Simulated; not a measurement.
# Debugging a calculation of Sn₃Bi

Someone meant to compute Sn₃Bi with r2SCAN, plane waves and PAW and wrote this input.

```yaml
crystal:
  lattice:
    - [0.0, 3.849017, 3.849017]
    - [3.849017, 0.0, 3.849017]
    - [3.849017, 3.849017, 0.0]
  atoms:
    - { symbol: Sn, position: [-0.0546897694, 0.0162288357, 0.0165754845] }
    - { symbol: Sn, position: [0.2763909116, 0.2013184202, 0.2858657912] }
    - { symbol: Sn, position: [0.8074103002, 0.7121661093, 0.7311739167] }
    - { symbol: Bi, position: [0.5033718086, 0.5032094571, 0.5409356615] }
basis:
  ecutwfc: 500
kpoints:
  mp_grid: { grid: [6, 6, 6] }
hamiltonian:
  xc: r2scan
scf:
  occupations: { method: gaussian, width: 0.1 }
output:
  forces: true
  stress: true
  eigenvalues: true
relax:
  adjacent_minimum: "off"
  f_tol: 0.005
  max_steps: 2
  cell: { stress_tol: 0.05 }
```

Command:

```bash
dft run input.yaml --threads 1 --pin off --max-ram 2560MiB --backend cpu --events-out ev --progress --plain --runs-dir out
```

From the log (HF is the Harris–Foulkes energy, dr2 the density residual in eV):

```text
k-points: 112 of 216 (time reversal used)
PAW frozen core: Sn, regenerated for the run's functional (the file was generated under x = pbe(κ = 0.804, μ = 0.2195), c = pbe(β = 0.0667))
PAW frozen core: Bi, regenerated for the run's functional (the file was generated under x = pbe(κ = 0.804, μ = 0.2195), c = pbe(β = 0.0667))
Initial density: superposition of atomic densities, corrected by the library's trained network
SCF iter   1: HF=-30525.841782 eV  Δρ=4.43e-3  dr2=1.41e-2  dr2_τ=1.60e-3
SCF iter   2: HF=-30525.869133 eV  Δρ=2.35e-3  dr2=4.93e-3  dr2_τ=1.00e-4
SCF iter   3: HF=-30525.870757 eV  Δρ=5.05e-4  dr2=4.95e-4  dr2_τ=6.91e-6
SCF iter   4: HF=-30525.870901 eV  Δρ=1.82e-4  dr2=4.80e-5  dr2_τ=4.33e-7
   ...
SCF 1 converged in 7 iterations: F = -30525.870927 eV  dr2 = 3.54e-8
relax step   1: F+E_penalty+E_count = -30525.87092676 eV  Δ(F+E_penalty+E_count) = +0.000e0 eV  max|allowed force component| = 5.579e-1 eV/Å  Δτ_max = 0.0000 Å  P = +1.241 GPa  Ω = 114.046 Å³  (7 SCF iters, dr2 threshold 1.00e-7 eV, accepted)
Crystal: 4 atoms, lattice volume = 114.835 Å³
Basis set: ecut = 500 eV, 2881 PW (Γ), exchange–correlation on 160×160×160 points (64 copies of the dense FFT grid, shifted against one another)
Initial density: handed on by an earlier stage of this run
SCF iter  12: HF=-30526.053401 eV  Δρ=5.04e-7  dr2=4.50e-10  dr2_τ=7.83e-12
SCF iter  13: HF=-30526.053401 eV  Δρ=1.63e-7  dr2=4.61e-11  dr2_τ=1.04e-12
SCF iter  14: F=-30526.053401 eV  HF=-30526.053401 eV  Δρ=6.40e-8  dr2=6.36e-12  dr2_τ=8.25e-14
SCF 2 converged in 14 iterations: F = -30526.053401 eV  dr2 = 6.36e-12
relax step   2: F+E_penalty+E_count = -30526.05340147 eV  Δ(F+E_penalty+E_count) = -1.825e-1 eV  max|allowed force component| = 2.096e-1 eV/Å  Δτ_max = 0.1789 Å  P = -0.600 GPa  Ω = 114.835 Å³  energy of the carried Pulay correction = -5.516e-5 eV  (14 SCF iters, accepted)
Step failed. What follows is not a result of the run: it is the report of the last solve that finished, which converged after 14 SCF iterations.
Free energy (F): -30526.053401 eV
E sigma→0 (E₀):  -30526.049681 eV
Entropy (-TS):   -0.007441 eV (-1.860 meV/atom)
Fermi energy:    10.921056 eV
--- Forces (eV/Å), atoms counted from 1 ---
  atom   1  Sn    -0.20959025     0.11461072    -0.01545878
  atom   2  Sn     0.03772350    -0.02906647     0.07263674
  atom   3  Sn     0.17819151    -0.13134845    -0.15672894
  atom   4  Bi    -0.00632490     0.04580411     0.09955103
--- Stress (GPa, compression-positive) ---
        0.052421       0.203670      -0.131207
        0.203670      -0.906938      -0.196227
       -0.131207      -0.196227      -0.980203
  P = ⅓ Tr σ = -0.6116 GPa (-6.116 kbar)
```

Problem. Why did this happen?

Solution. The fault is a relaxation cut at too few steps. Forces or stress still stood over their tolerances at the last step allowed. The cure is more steps.

Mended input, as a difference:

```diff
 relax:
-  max_steps: 2
+  max_steps: 100
```

Result of the mended run: a pressure of 0.00 GPa, a largest force of 0.002 eV/Å, no gap.

The mended run took 15 min on 1 thread of Intel(R) Xeon(R) Processor @ 2.50GHz (Skylake/Cascade Lake), on a shared host, peak memory 0.89 GiB.